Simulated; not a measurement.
Crystals of one structure type (zinc blende) and one family of elements, relaxed and computed with DFT-r²SCAN with PAW potentials.

```
crystal  V (Å³/atom)  highest Γ mode, no LO–TO term (cm⁻¹)
-------  -----------  ------------------------------------
BN              5.87                                  1042
AlN            10.43                                   664
BP             11.67                                   819
BAs            13.67                                     ?
GaP            20.25                                   360
InAs           28.48                                   210
GaSb           28.83                                   223
```

Task: Fit a straight line to ln ω against ln V and predict the withheld value.

Result: Least squares on the 6 shown rows: ln ω = -1.05 × ln V + (8.983), with a scatter of 16.8 %. For BAs this gives 511. The run itself gave 698, a miss of 26.8 % of that. BP, a row of the fit, lies above the line by about as much. A line in volume alone leaves out the atoms' masses, and light boron raises the frequency in both.

All cells were relaxed under the symmetry of their starts (and spin orders); stability against distortions was not tested throughout. Scalar-relativistic: spin–orbit coupling is off unless named, which matters more the heavier the elements.

Potentials: the earlier of the program's two PAW sets. The files were generated under PBE; for other functionals the program regenerates the frozen cores, and for LDA and PBEsol the local potential too.
